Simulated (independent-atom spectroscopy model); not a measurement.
Simulated ion backscattering from a thin film (Rutherford cross sections with L'Ecuyer screening, mean atomic weights, no energy loss or resonances); ideal resolution, and atoms about as light as the ion give no peak. Conditions: 1.5 MeV ⁴He ions, scattering angle 170°.

**Question.** Which composition gives this spectrum?

| energy (keV) | relative intensity |
| --- | --- |
| 1360 | 35.1 |
| 1384 | 100.0 |

In this model the signal per atom, relative to the largest, is 0.701 for the peak at 1360, 1.00 for the peak at 1384.

A. DyAu₂
B. DyAu
C. Dy₂Au
D. DyAu₃

**Answer.** A. Assignments: 1360 Dy, 1384 Au. Intensity over signal per atom gives Dy 35.1/0.701 ≈ 50, Au 100.0/1.00 ≈ 100, in the ratio 1 : 2.
